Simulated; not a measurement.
TaAs (I4_1md), relaxed and computed with several functionals (plane waves, PAW). Much of their spread follows the volume that each gives.

```json
[
 {"functional": "PBE", "V (Å³/atom)": "17.59", "B₀ by P(V) fit (GPa)": "174"},
 {"functional": "LDA", "V (Å³/atom)": "16.68", "B₀ by P(V) fit (GPa)": "?"},
 {"functional": "r²SCAN", "V (Å³/atom)": "17.34", "B₀ by P(V) fit (GPa)": "186"},
 {"functional": "PBEsol", "V (Å³/atom)": "17.02", "B₀ by P(V) fit (GPa)": "189"}
]
```

### Question
Fit a straight line to ln B₀ against ln V and predict the withheld value.

### Answer
Least squares on the 3 shown rows: ln B₀ = -2.43 × ln V + (12.138), with a scatter of 1 %. For LDA this gives 200. The run itself gave 197, close to the line but off by slightly more than the scatter; LDA's volume lies outside the range of the fitted rows.

All cells were relaxed under the symmetry of their starts (and spin orders); stability against distortions was not tested throughout. Rows with no word on spin ran without spin polarisation. Spin–orbit coupling is left out wherever it is not named.

Potentials: the earlier of the program's two PAW sets. The files were generated under PBE; for other functionals the program regenerates the frozen cores, and for LDA and PBEsol the local potential too.

The program is a plane-wave DFT code.
